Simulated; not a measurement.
Ti2N (anti-rutile, P4_2/mnm) at seven volumes, r²SCAN (plane waves, PAW), shape and atoms relaxed at each. One row is withheld.

```tsv
V (Å³/atom)	P (GPa)
11.165	?
11.533	15.24
11.901	7.02
12.269	0.00
12.637	-5.99
13.005	-11.09
13.373	-15.42
```

### Question
Fit the shown pressures and predict the withheld one.

### Answer
P = (3/2)B₀(x^(7/2) − x^(5/2))[1 + (3/4)(B′ − 4)(x − 1)] with x = (V₀/V)^(2/3). Least squares on the six rows gives V₀ = 12.269 Å³/atom, B₀ = 216 GPa, B′ = 4.33. At V = 11.165, x = 1.0649 and P = 24.99 GPa. The run itself gave 24.86 GPa.

The workflow started from an entry of the Crystallography Open Database (COD), which files this formula under 2 space groups. Whether it is the stable phase at ambient conditions was not checked. The cell was relaxed with r²SCAN under the symmetry of its start; whether a distortion lowers the energy is not shown. No spin polarisation was allowed.

Potentials: the later of the program's two PAW sets.
